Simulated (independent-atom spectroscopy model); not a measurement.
## X-ray reflectivity of PbS / AlAs / Ru / GaAs / SrTiO₃

Simulated: specular X-ray reflectivity by Parratt recursion with Névot-Croce roughness and Henke factors; no beam divergence or background; θ is the grazing angle of incidence, not 2θ. Photon energy 8047.8 eV; layers from the top.

| layer | density (g/cm³) | thickness (nm) | roughness of its top (nm) |
| --- | --- | --- | --- |
| PbS | 6.78 | 19.6 | 0.73 |
| AlAs | 3.58 | 3.07 | 0.34 |
| Ru | 10.74 | 9.72 | 0.49 |
| GaAs | 4.9 | 2.81 | 0.24 |
| SrTiO₃ | 5.12 | substrate | 0.85 |

(θ (°), log₁₀ R): (0.080, -0.02), (0.110, -0.03), (0.140, -0.04), (0.170, -0.05), (0.200, -0.07), (0.230, -0.08), (0.260, -0.11), (0.290, -0.15), (0.320, -0.24), (0.350, -0.69), (0.380, -0.59), (0.410, -0.58), (0.440, -1.37), (0.470, -0.89), (0.500, -0.74), (0.530, -1.05), (0.560, -1.94), (0.590, -2.04), (0.620, -1.89), (0.650, -2.01), (0.680, -1.85), (0.710, -1.83), (0.740, -2.14), (0.770, -2.37), (0.800, -1.99), (0.830, -1.85), (0.860, -2.01), (0.890, -2.53), (0.920, -3.53), (0.950, -3.27), (0.980, -3.27), (1.010, -3.41), (1.040, -2.98), (1.070, -2.78), (1.100, -2.91), (1.130, -3.27), (1.160, -3.19), (1.190, -2.90), (1.220, -2.88), (1.250, -3.17)

The reflectivity stays below one half from 0.35° on. Away from its ends the grid shows 8 minima deeper than 0.02 in log₁₀ R, and log₁₀ R is -3.2 at 1.25°.
